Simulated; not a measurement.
Relaxed HgS (cinnabar type, space group P3_221):

```
CELL_PARAMETERS angstrom
      4.46492     0.00000     0.00000
     -2.23246     3.86673     0.00000
      0.00000     0.00000     9.75823
ATOMIC_POSITIONS crystal
  Hg 0.76921 0.00000 0.66667
  Hg 0.00000 0.76921 0.33333
  Hg 0.23079 0.23079 0.00000
  S  0.44688 0.00000 0.16667
  S  0.00000 0.44688 0.83333
  S  0.55312 0.55312 0.50000
```

Two-dimensional scan of atom 4 (S, nearest neighbour Hg at 2.373 Å; its periodic images, 4.5 Å or more away, move with it): u runs along (1.000, 0.000, 0.000), v along (0.000, 0.000, 1.000) (Cartesian). Cell and other atoms are fixed.

These are PBE (plane waves to 420 eV, PAW, scalar-relativistic) values and carry that method's errors. k mesh 7×7×3 (Γ-centred), Fermi-Dirac smearing 0.05 eV. The energy includes the smearing's −TS. Points where atoms come too close for the PAW data are left out (x in tables, blank in figures). HgS was relaxed with its symmetry unable to fall. Spin-orbit coupling is left out, though Hg is heavy. The relaxed volume of HgS is well above the measured one; the method has no dispersion term. ΔE is measured from the undisplaced structure. Axes are in Å.

Estimate the ΔE (eV/cell) for all points of the grid u = -0.590, -0.295, 0.000, 0.295, 0.590 by v = -0.590, -0.295, 0.000, 0.295, 0.590.

ΔE (eV/cell), with u across and v down:

```
v \ u   -0.590  -0.295  0.000  0.295  0.590
------  ------  ------  -----  -----  -----
-0.590       x   4.233  1.692  1.070  1.356
-0.295   3.726   1.347  0.417  0.498  1.052
0.000    1.892   0.437  0.000  0.306  0.950
0.295    3.726   1.347  0.417  0.498  1.052
0.590        x   4.233  1.692  1.070  1.356
```

(A displaced cell: forces are minus the slopes of the energy, force constants its curvatures, and phonons follow from these.)
